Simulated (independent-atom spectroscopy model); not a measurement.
# Angle-resolved photoemission from 4.3 nm InSb on SiC

Calculated: angle-resolved photoelectron peak ratio of a uniform film on a substrate, with effective attenuation lengths from TPP-2M inelastic mean free paths (nominal band gaps) corrected for elastic scattering by the single-scattering albedo, Dirac-Hartree-Slater cross sections, magic-angle geometry in the dipole approximation. Angles are from the surface normal. Film InSb (5.41 g/cm³) on SiC (3.21 g/cm³), photon energy 1486.7 eV, peaks Sb 3d5/2 (film) and C 1s (substrate).

Attenuation lengths: 1.97 nm for the film peak in the film, 2.38 nm for the substrate peak in the film and 2.32 nm in the substrate.

The ratio is R = R∞·[1 − exp(−d/(L_f cos θ))]/exp(−d/(L_s cos θ)), with L_f and L_s the first two lengths and R∞ = 3.935 the ratio of the bulk signals, which holds the third.

```
emission angle (°)  film/substrate ratio
                 0                  21.2
                10                  21.9
                20                  24.2
                30                  29.1
                40                  39.1
                45                  48.2
                50                  63.0
                55                  89.4
```
